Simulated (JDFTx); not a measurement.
System: ScB2(1 0 -1 1) (P6/mmm bulk; lattice of mp-2252, not re-optimised at this level), 1x1 cell of 11 atoms in 11 planes (B outermost, slab composition Sc3B8), area 14.04 Å² a face, 7.5 Å between the outermost planes in a cell 23.9 Å high; k mesh 8×8×1, Fermi width 0.01 Ha, no spin polarisation. Whether this polymorph is the ambient one wasn't checked. Neither spin polarisation nor a larger cell was tried.

Profiles through the double layer of this slab, charged, in CANDLE, water, 2 M NaF; PBE, GBRV ultrasoft potentials, plane waves to 20/100 Ha, a modified build of JDFTx. z is the height above the outermost atoms, φ the plane-averaged electrostatic potential energy of an electron (zero in the bulk liquid), ρ_b the bound charge of solvent and ions, s the cavity shape function (0 in the solid, 1 in the liquid).

```json
[
 {"z (Å)": "0.81", "n (e/Å³)": "0.0557", "s": "0.00", "φ (eV)": "-1.105", "ρ_b (10⁻³ e/Å³)": "-1.32"},
 {"z (Å)": "1.26", "n (e/Å³)": "0.0172", "s": "0.01", "φ (eV)": "-0.476", "ρ_b (10⁻³ e/Å³)": "-4.47"},
 {"z (Å)": "1.72", "n (e/Å³)": "0.0046", "s": "0.09", "φ (eV)": "-0.086", "ρ_b (10⁻³ e/Å³)": "-3.78"},
 {"z (Å)": "2.17", "n (e/Å³)": "0.0012", "s": "0.30", "φ (eV)": "-0.030", "ρ_b (10⁻³ e/Å³)": "0.04"},
 {"z (Å)": "2.63", "n (e/Å³)": "0.0003", "s": "0.59", "φ (eV)": "-0.020", "ρ_b (10⁻³ e/Å³)": "0.20"},
 {"z (Å)": "3.08", "n (e/Å³)": "0.0001", "s": "0.84", "φ (eV)": "-0.015", "ρ_b (10⁻³ e/Å³)": "0.04"},
 {"z (Å)": "3.54", "n (e/Å³)": "0.0000", "s": "0.98", "φ (eV)": "-0.012", "ρ_b (10⁻³ e/Å³)": "0.00"},
 {"z (Å)": "3.99", "n (e/Å³)": "0.0000", "s": "1.00", "φ (eV)": "-0.010", "ρ_b (10⁻³ e/Å³)": "-0.01"},
 {"z (Å)": "4.45", "n (e/Å³)": "0.0000", "s": "1.00", "φ (eV)": "-0.008", "ρ_b (10⁻³ e/Å³)": "-0.01"},
 {"z (Å)": "4.90", "n (e/Å³)": "0.0000", "s": "1.00", "φ (eV)": "-0.006", "ρ_b (10⁻³ e/Å³)": "-0.01"},
 {"z (Å)": "5.36", "n (e/Å³)": "0.0000", "s": "1.00", "φ (eV)": "-0.005", "ρ_b (10⁻³ e/Å³)": "-0.01"},
 {"z (Å)": "5.82", "n (e/Å³)": "0.0000", "s": "1.00", "φ (eV)": "-0.004", "ρ_b (10⁻³ e/Å³)": "0.00"},
 {"z (Å)": "6.27", "n (e/Å³)": "0.0000", "s": "1.00", "φ (eV)": "-0.003", "ρ_b (10⁻³ e/Å³)": "0.00"},
 {"z (Å)": "6.73", "n (e/Å³)": "0.0000", "s": "1.00", "φ (eV)": "-0.003", "ρ_b (10⁻³ e/Å³)": "0.00"},
 {"z (Å)": "7.18", "n (e/Å³)": "0.0000", "s": "1.00", "φ (eV)": "-0.002", "ρ_b (10⁻³ e/Å³)": "0.00"},
 {"z (Å)": "7.64", "n (e/Å³)": "0.0000", "s": "1.00", "φ (eV)": "-0.002", "ρ_b (10⁻³ e/Å³)": "0.00"},
 {"z (Å)": "8.09", "n (e/Å³)": "0.0000", "s": "1.00", "φ (eV)": "-0.001", "ρ_b (10⁻³ e/Å³)": "0.00"}
]
```

Question: Is the electrode positively or negatively charged, and roughly by how much?

Answer: Positively: σ = 6.9 μC/cm² per face. The liquid's bound charge is of the opposite sign overall, and far from the surface φ decays with the screening length (2.1 Å).
